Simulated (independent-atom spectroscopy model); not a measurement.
**X-ray reflectivity of WO₃ / Si / IrO₂ / GaAs**

Model calculation of the specular X-ray reflectivity by Parratt recursion with Névot-Croce roughness and Henke factors; no beam divergence or background; θ is the grazing angle of incidence, not 2θ. Photon energy 17479.3 eV; layers from the top.

```
layer  density (g/cm³)  thickness (nm)  roughness of its top (nm)
  WO₃             7.12            36.5                       0.42
   Si             2.03            27.2                       0.36
 IrO₂            10.19            33.7                        0.1
 GaAs             5.32       substrate                       0.21
```

(θ (°), log₁₀ R): (0.060, -0.02), (0.070, -0.03), (0.080, -0.03), (0.090, -0.04), (0.100, -0.05), (0.110, -0.06), (0.120, -0.07), (0.130, -0.08), (0.140, -0.10), (0.150, -0.14), (0.160, -0.23), (0.170, -0.66), (0.180, -0.72), (0.190, -0.60), (0.200, -2.32), (0.210, -0.77), (0.220, -1.16), (0.230, -2.07), (0.240, -1.27), (0.250, -2.32), (0.260, -1.33), (0.270, -1.66), (0.280, -2.30), (0.290, -1.40), (0.300, -2.06), (0.310, -2.48), (0.320, -2.00), (0.330, -2.97), (0.340, -1.85), (0.350, -1.83), (0.360, -2.51), (0.370, -2.87), (0.380, -2.14), (0.390, -4.21), (0.400, -2.21), (0.410, -2.36), (0.420, -3.00), (0.430, -2.48), (0.440, -2.23), (0.450, -3.54), (0.460, -2.89), (0.470, -2.89), (0.480, -3.53), (0.490, -2.56), (0.500, -2.38), (0.510, -3.38), (0.520, -4.04), (0.530, -3.05), (0.540, -3.59), (0.550, -2.90), (0.560, -2.63), (0.570, -3.44), (0.580, -4.25), (0.590, -2.97), (0.600, -3.23), (0.610, -3.55), (0.620, -3.00), (0.630, -3.75), (0.640, -4.22), (0.650, -3.00)

The reflectivity stays below one half from 0.17° on. Away from its ends the grid shows 17 minima deeper than 0.02 in log₁₀ R, and log₁₀ R is -3.0 at 0.65°. Above the critical angle this step would barely resolve the fastest fringes.
